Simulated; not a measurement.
# InAs with carbon replacing As: gradients before and after relaxing the atoms

Start: a supercell of InAs (zinc blende type, F-43m) built from a COD entry (the entry's cell lengths or inner coordinates differ somewhat from later room-temperature determinations), with all atoms left at the host's positions.

Space group F-43m (No. 216); a = 18.1080 Å.

```
site  Wyckoff  site symmetry       x       y       z
 In1      16e            .3m  0.4167  0.0833  0.4167
 In3      24g           2.mm  0.7500  0.0833  0.7500
 In5      48h            ..m  0.7500  0.9167  0.5833
In14       4d           -43m  0.7500  0.7500  0.7500
In18      16e            .3m  0.0833  0.5833  0.9167
   C       4a           -43m  0.5000  0.0000  0.5000
As29      48h            ..m  0.6667  0.0000  0.6667
As32      16e            .3m  0.8333  0.8333  0.6667
As36      16e            .3m  0.1667  0.6667  0.8333
As42      24f           2.mm  0.0000  0.6667  0.0000
```

One atom of each set is listed; the run and its k-mesh use a cell of 54 atoms with edges of 12.80, 12.80, 12.80 Å.

Computed with an electronic-structure code: DFT, PBE, plane waves and PAW, scalar-relativistic, 420 eV cutoff, Γ-centred 2×2×2 k-points, Fermi–Dirac smearing 0.01 eV, cell charge -1.

The largest force at the start is 2.4 eV/Å. Relaxing the ions at fixed cell moves them by 0.389 Å at most (atom 1, In) and 0.115 Å rms.

```csv
site,moved (Å),first shell before,first shell after,V_zz before (10²¹ V/m²),η before
In1,0.389,"1 C at 2.61 Å, 3 As at 2.61 Å","1 C at 2.22 Å, 3 As at 2.68 Å",1.30,0.00
In3,0.014,4 As at 2.61 Å,4 As at 2.62–2.64 Å,0.76,0.04
In5,0.034,4 As at 2.61 Å,4 As at 2.62–2.63 Å,-0.53,0.77
In18,0.012,4 As at 2.61 Å,4 As at 2.62 Å,-0.048,0.00
C,0.000,4 In at 2.61 Å,4 In at 2.22 Å,0.00,–
As29,0.087,4 In at 2.61 Å,4 In at 2.62–2.68 Å,-1.63,0.14
As32,0.005,4 In at 2.61 Å,4 In at 2.62 Å,0.45,0.00
As36,0.004,4 In at 2.61 Å,4 In at 2.62 Å,0.53,0.00
As42,0.017,4 In at 2.61 Å,4 In at 2.62–2.63 Å,0.25,0.53
```

Task: How do the gradients change?

Result: 

```tsv
site	V_zz after	η after	change of V_zz
In1	-14.58	0.00	-15.88
In3	-1.22	0.91	-1.98
In5	1.58	0.24	–
In18	0.61	0.00	+0.65
C	0.00	–	0.00
As29	2.25	0.76	–
As32	-0.20	0.00	-0.65
As36	-0.51	0.00	-1.04
As42	-0.47	0.36	–
```

The largest change of V_zz along a kept axis is on In1, from 1.30 to -14.58. Where |V_zz| stays above 0.1 and the axes keep their order, η moves most on In3, from 0.04 to 0.91. V_zz changes sign on In1 (same axis), In3 (same axis), As36 (same axis), As32 (same axis), In18 (same axis). On As29, In5, As42 the largest principal value lies along another axis in the second run, so the two V_zz can't be compared directly. Other sites without a gradient aren't listed.

The run isn't spin-polarised, and a state with spin may lie lower. The defect repeats with the cell of 54 atoms, so it feels its images: sites between two images don't show the values beside a lone defect, and zeros or small values of η there can come from the images' arrangement. A uniform background compensates the cell's charge. The defect cell has no gap above 0.1 eV on its mesh, so the values can hang on the smearing and the k-mesh. Without spin–orbit coupling (the program notes it for In) the gradients can shift by some per cent, and by up to a factor of two, as the program warns.
Before: The neighbours have not yet relaxed around the defect (largest force 2.4 eV/Å), so a real crystal will differ.
After: The relaxation keeps the site symmetry -43m of the start, so the impurity can't leave its site; a distortion that would localise the partly filled state isn't explored.

Of two timed runs behind this (inputs of 54 atoms), the shorter took 60 s of wall time and the longer 2.7 min, on 4 threads of Intel Xeon Platinum 8375C (Ice Lake). Launch command: `dft run input.yaml --threads 4 --pin off --max-ram 8192MiB --backend cpu --events-out ev --progress --plain --runs-dir out`. The machines were shared, and the program was a development build.
